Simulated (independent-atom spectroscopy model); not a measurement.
X-ray fluorescence of EuB₂C₂

Material: EuB₂C₂, density 5.744 g/cm³ (from a DFT-relaxed cell). Calculated with the Sherman equation for a thick sample under monochromatic light: primary fluorescence only, ideal detector. Only a fixed set of main lines is modelled (Kα, Kβ; from Sc Lℓ, Lη, Lα, Lβ1-4,6,15, Lγ1-3; from Gd Mα and Mβ, which are rough), and Siegbahn partners within 80 eV are merged at their weighted mean. Lines under 1 keV or 0.3 % are left out.

Conditions: 12 keV photons, incidence 45°, take-off 45° from the surface.

```tsv
energy (keV)	assignment	relative intensity	depth (μm)
5.177	Eu Lℓ	3.4	3.3
5.817	Eu Lη	1.6	3.9
5.843	Eu Lα1,2	100.0	4.0
6.438	Eu Lβ4	9.0	4.5
6.457	Eu Lβ1	67.7	4.6
6.571	Eu Lβ3	13.4	4.7
6.617	Eu Lβ6	1.1	4.7
6.844	Eu Lβ2,15	20.9	4.9
7.484	Eu Lγ1	8.0	3.1
7.784	Eu Lγ2,3	3.2	2.7
```

The depth is the 1/e sampling depth of each line in this geometry.

No peak is listed for B, C: its lines are not excited, lie outside the range or fall under the cut.
